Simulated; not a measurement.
**Settings compared: LaNb**

Launch command:

```bash
dft run input.yaml --threads 1 --pin off --max-ram 2560MiB --backend cpu --events-out ev --progress --plain --runs-dir out
```

input.yaml:

```yaml
crystal:
  lattice:
    - [3.587677, 0.0, 0.0]
    - [0.0, 3.587677, 0.0]
    - [0.0, 0.0, 3.745243]
  atoms:
    - { symbol: La, position: [0.0, 0.0, 0.0] }
    - { symbol: Nb, position: [0.5, 0.5, 0.5] }
  symmetry: { tolerance: 0.0003 }
kpoints:
  mp_grid: { grid: [5, 5, 5], shift: [0, 0, 0] }
magnetization:
  spin_polarized: false
scf:
  occupations: { method: fermi_dirac, width: 0.0177 }
hamiltonian:
  pseudopotentials: { kind: paw }
  xc: pbe
basis:
  ecutwfc: 420
output:
  forces: true
  stress: true
  eigenvalues: true
```

Origin of the cell: a known structure type with other elements, at an estimated volume, so it need not be a known compound.

Output of this run (shortened):

```
Pseudopotentials: kind: paw
Pseudopotential: La, paw, valence charge 11, recommended cutoff 420 eV (normal), La.paw
Pseudopotential: Nb, paw, valence charge 13, recommended cutoff 420 eV (normal), Nb.paw
Functional definition: PBE
  exchange = pbe_x(kappa = kappa, mu = beta*pi^2/3)
  correlation = pbe_c(beta = beta)
Crystal: 2 atoms, lattice volume = 48.207 Å³
Basis set: ecut = 420 eV, 953 PW (Γ), exchange–correlation on 48×48×54 points (8 copies of the dense FFT grid, shifted against one another)
Bands: 16, of which v1, the nominal top of the filled ones, is band 12 counted from 1 (11 counted from 0)
Symmetry: 16 space group operations
Space group: P4/mmm (ITA 123), of the structure as read, at distance tolerance 1.1e-3 Å
k-points: 18 of 125
[… 4 lines left out …]
Initial density: superposition of atomic densities (neutral atoms: chi_scale 0, normalization atom), corrected by the library's trained network
Functional: x = pbe(κ = 0.804, μ = 0.219515), c = pbe(β = 0.066725)
SCF iter   1: F=—  HF=-10801.005403 eV  Δρ=3.08e-3  dr2=4.13e-3
SCF iter   2: F=—  HF=-10801.005944 eV  Δρ=1.18e-3  dr2=5.35e-4
SCF iter   3: F=—  HF=-10801.006044 eV  Δρ=5.72e-4  dr2=1.24e-4
SCF iter   4: F=—  HF=-10801.006085 eV  Δρ=1.48e-4  dr2=8.91e-6
SCF iter   5: F=—  HF=-10801.006172 eV  Δρ=3.53e-5  dr2=2.86e-7
SCF iter   6: F=-10801.006172 eV  HF=-10801.006172 eV  Δρ=6.64e-6  dr2=1.01e-8
SCF 1 converged in 6 iterations: F = -10801.006172 eV  dr2 = 1.01e-8
SCF converged after 6 iterations
Free energy (F): -10801.006172 eV
Harris-Foulkes:  -10801.006172 eV  (|F-HF|=6.05e-9)
Internal energy: -10801.000264 eV  (E = F + TS)
E sigma→0 (E₀):  -10801.003218 eV
Entropy (-TS):   -0.005908 eV (-2.954 meV/atom)
Fermi energy:    15.239228 eV
--- Per-component energies (eV) ---
  E_band       = -95.634693
  E_kinetic    = 591.457962
  E_local      = -1073.308301  (includes V_loc(G=0)·N_el)
  E_nonlocal   = 217.009864
  E_hartree    = 350.909367
  E_xc         = -315.823157
  E_vxc        = -361.922714  (∫ρ·V_xc dr)
  E_paw        = -8489.834975  (= ΣΔE_a)
  E_vpaw       = -170.690763  (= ΣTr[D̂ρ^β])
  E_aug_tail   = 0.000008  (compensation charges beyond the density's cutoff)
  E_ewald      = -2081.411030
  E_smearing   = -0.005908  (= −TS)
  Σ components = -10801.006172   (vs F -10801.006172, Δ=0.00e0)
--- Forces (eV/Å), atoms counted from 1 ---
  atom   1  La    -0.000000     0.000000     0.000000
  atom   2  Nb     0.000000     0.000000     0.000000
  max |Σ_I F_I| component: 0.0 eV/Å
--- Stress (GPa, compression-positive) ---
        2.767664       0.000000       0.000000
        0.000000       2.767664       0.000000
        0.000000       0.000000       0.979081
  P = ⅓ Tr σ = 2.1715 GPa (21.715 kbar)
```

The same input was run again with these changes:

1. `scf.lower_state_search` default → standard
2. `hamiltonian.pseudopotentials` { kind: paw } → { kind: nc, accuracy: standard }
3. `scf.mixing.preconditioner` default → resta
4. `scf.occupations` { method: fermi_dirac, width: 0.0177 } → { method: fixed }; `scf.max_iter` default → 75

```json
{"run": "base", "end": "converged", "SCF iterations": "6", "P (GPa)": "2.17", "max force component (eV/Å)": "0.000", "gap on mesh (eV)": "none", "moment (μB)": "–", "ΔE(σ→0) (meV/atom)": "0"}
{"run": "1", "end": "converged", "SCF iterations": "6", "P (GPa)": "2.17", "max force component (eV/Å)": "0.000", "gap on mesh (eV)": "none", "moment (μB)": "–", "ΔE(σ→0) (meV/atom)": "0.00"}
{"run": "2", "end": "converged", "SCF iterations": "11", "P (GPa)": "4.21", "max force component (eV/Å)": "0.000", "gap on mesh (eV)": "none", "moment (μB)": "–", "ΔE(σ→0) (meV/atom)": "–"}
{"run": "3", "end": "converged", "SCF iterations": "7", "P (GPa)": "2.17", "max force component (eV/Å)": "0.000", "gap on mesh (eV)": "none", "moment (μB)": "–", "ΔE(σ→0) (meV/atom)": "0.00"}
{"run": "4", "end": "converged", "SCF iterations": "6", "P (GPa)": "3.25", "max force component (eV/Å)": "0.000", "gap on mesh (eV)": "none", "moment (μB)": "–", "ΔE(σ→0) (meV/atom)": "68.98"}
```

Energies are compared only where functional, datasets, charge and starting cell are the same.

Not properties of the system: run 4 (fixed occupations whatever the gap).

Caveats of the base run: no moments, though an odd count or open d shells may carry them; no spin-orbit coupling, though heavy elements are present; the k mesh is coarse if the cell is a metal.

Run 2: the cutoff lies below the datasets' advice.

Time of the base run: 1 s on 1 thread of Intel(R) Xeon(R) Platinum 8559C (Emerald Rapids) (shared host), peak memory 0.44 GiB, from the program's own first density.
